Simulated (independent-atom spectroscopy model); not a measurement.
X-ray fluorescence of RbYSeCl₂O₃

Material: RbYSeCl₂O₃, density 3.054 g/cm³ (from a DFT-relaxed cell). Calculated with the Sherman equation for a thick sample under monochromatic light: primary fluorescence only, ideal detector. Only a fixed set of main lines is modelled (Kα, Kβ; from Sc Lℓ, Lη, Lα, Lβ1-4,6,15, Lγ1-3; from Gd Mα and Mβ, which are rough), and Siegbahn partners within 80 eV are merged at their weighted mean. Lines under 1 keV or 0.3 % are left out.

Conditions: 12 keV photons, incidence 60°, take-off 40° from the surface.

```csv
energy (keV),assignment,relative intensity,depth (μm)
1.379,"Se Lα1,2",8.5,1.4
1.419,Se Lβ1,4.3,1.5
1.482,Rb Lℓ,0.45,0.94
1.490,"Se Lβ3,4",0.92,0.95
1.686,Y Lℓ,0.79,1.2
1.694,"Rb Lα1,2",14.1,1.2
1.752,Rb Lβ1,7.3,1.3
1.762,Y Lη,0.37,1.3
1.823,"Rb Lβ3,4",1.8,1.1
1.922,"Y Lα1,2",18.1,1.1
1.996,Y Lβ1,9.4,1.2
2.068,"Y Lβ3,4",3.0,1.2
2.347,"Y Lγ2,3",0.40,1.2
2.622,"Cl Kα1,2",100.0,1.5
2.816,"Cl Kβ1,3",9.6,1.7
```

The depth is the 1/e sampling depth of each line in this geometry.

No peak is listed for O: its lines are not excited, lie outside the range or fall under the cut.
